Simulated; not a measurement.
# Does relaxation matter for the field gradients of GaAs with Zr replacing Ga?

Start: a supercell of GaAs (zinc blende type, F-43m) built from a COD entry, with all atoms left at the host's positions.

```cif
data_ZrGa26As27
_symmetry_space_group_name_H-M 'F-43m'
_symmetry_Int_Tables_number 216
_cell_length_a 16.9611
_cell_length_b 16.9611
_cell_length_c 16.9611
_cell_angle_alpha 90.000
_cell_angle_beta 90.000
_cell_angle_gamma 90.000
loop_
_atom_site_label
_atom_site_type_symbol
_atom_site_symmetry_multiplicity
_atom_site_Wyckoff_symbol
_atom_site_fract_x
_atom_site_fract_y
_atom_site_fract_z
Zr Zr 4 a 0.0000 0.0000 0.0000
Ga2 Ga 48 h 0.1667 0.0000 0.1667
Ga5 Ga 16 e 0.3333 0.8333 0.1667
Ga9 Ga 16 e 0.6667 0.6667 0.3333
Ga15 Ga 24 f 0.5000 0.6667 0.5000
As28 As 16 e 0.0833 0.9167 0.0833
As29 As 24 g 0.2500 0.9167 0.2500
As33 As 48 h 0.5833 0.7500 0.4167
As41 As 16 e 0.4167 0.5833 0.4167
As54 As 4 c 0.7500 0.2500 0.7500
```

One atom of each set is listed; the run and its k-mesh use a cell of 54 atoms with edges of 11.99, 11.99, 11.99 Å.

The numbers come from a DFT calculation (PBE, plane waves and PAW, scalar-relativistic, 420 eV cutoff, Γ-centred 2×2×2 k-points, Fermi–Dirac smearing 0.01 eV, cell charge +1).

The largest force at the start is 1.7 eV/Å. Relaxing the ions at fixed cell moves them by 0.126 Å at most (atom 28, As) and 0.043 Å rms.

```json
{"site": "Zr", "moved (Å)": "0.000", "first shell before": "4 As at 2.45 Å", "first shell after": "4 As at 2.57 Å", "V_zz before (10²¹ V/m²)": "0.00", "η before": "–"}
{"site": "Ga2", "moved (Å)": "0.052", "first shell before": "4 As at 2.45 Å", "first shell after": "4 As at 2.43–2.46 Å", "V_zz before (10²¹ V/m²)": "2.19", "η before": "0.12"}
{"site": "Ga5", "moved (Å)": "0.015", "first shell before": "4 As at 2.45 Å", "first shell after": "4 As at 2.44–2.45 Å", "V_zz before (10²¹ V/m²)": "-0.31", "η before": "0.00"}
{"site": "Ga9", "moved (Å)": "0.005", "first shell before": "4 As at 2.45 Å", "first shell after": "4 As at 2.44–2.45 Å", "V_zz before (10²¹ V/m²)": "-0.34", "η before": "0.00"}
{"site": "Ga15", "moved (Å)": "0.007", "first shell before": "4 As at 2.45 Å", "first shell after": "4 As at 2.44–2.45 Å", "V_zz before (10²¹ V/m²)": "0.20", "η before": "0.97"}
{"site": "As28", "moved (Å)": "0.126", "first shell before": "1 Zr at 2.45 Å, 3 Ga at 2.45 Å", "first shell after": "3 Ga at 2.46 Å, 1 Zr at 2.57 Å", "V_zz before (10²¹ V/m²)": "-14.13", "η before": "0.00"}
{"site": "As29", "moved (Å)": "0.012", "first shell before": "4 Ga at 2.45 Å", "first shell after": "4 Ga at 2.43–2.45 Å", "V_zz before (10²¹ V/m²)": "2.45", "η before": "0.34"}
{"site": "As33", "moved (Å)": "0.010", "first shell before": "4 Ga at 2.45 Å", "first shell after": "4 Ga at 2.44–2.45 Å", "V_zz before (10²¹ V/m²)": "-1.09", "η before": "0.04"}
{"site": "As41", "moved (Å)": "0.005", "first shell before": "4 Ga at 2.45 Å", "first shell after": "4 Ga at 2.44 Å", "V_zz before (10²¹ V/m²)": "0.027", "η before": "0.00"}
```

**Question.** What are V_zz and η after the relaxation?

**Answer.** 

```
site  V_zz after  η after  change of V_zz
  Zr        0.00        –            0.00
 Ga2        2.56     0.16           +0.37
 Ga5       -0.57     0.00           -0.26
 Ga9       -0.24     0.00           +0.10
Ga15       -0.25     0.75               –
As28      -12.59     0.00           +1.54
As29        0.90     0.70           -1.55
As33        0.76     0.71               –
As41        0.21     0.00           +0.19
```

The largest change of V_zz along a kept axis is on As29, from 2.45 to 0.90. In per cent, |V_zz| changes by +17 on Ga, -63 to -11 on As (all sites that start above 0.5, bar those whose gradient vanishes or changes sign or whose main axis turns by over 40°). Where |V_zz| stays above 0.1 and the axes keep their order, η moves most on As29, from 0.34 to 0.70. On Ga2 V_xx and V_yy change places (or their axes turn by over 50°), so the two values of η hide a larger change. On As33, Ga15 the largest principal value lies along another axis in the second run, so the two V_zz can't be compared directly. Other sites without a gradient aren't listed.

The defect repeats with the cell of 54 atoms, so it feels its images: sites between two images don't show the values beside a lone defect, and zeros or small values of η there can come from the images' arrangement. A uniform background compensates the cell's charge. Without spin–orbit coupling (the program notes it for Zr) the gradients can shift by some per cent, and by up to a factor of two, as the program warns.
Before: With a gap of 0.6 eV on this mesh, small gradients can still move by 0.1 × 10²¹ V/m² or more as the k-mesh gets denser. The neighbours have not yet relaxed around the defect (largest force 1.7 eV/Å), so a real crystal will differ.
After: The relaxation keeps the site symmetry -43m of the start, so the impurity can't leave its site; a start off the site could end lower. With a gap of 0.7 eV on this mesh, small gradients can still move by 0.1 × 10²¹ V/m² or more as the k-mesh gets denser.

Of two timed runs behind this (inputs of 54 atoms), the shorter took 74 s of wall time and the longer 3 min, on 4 threads of Arm Neoverse V2. Launch command: `dft run input.yaml --threads 4 --pin off --max-ram 8192MiB --backend cpu --events-out ev --progress --plain --runs-dir out`. The machines were shared with other jobs. The program was a development build.
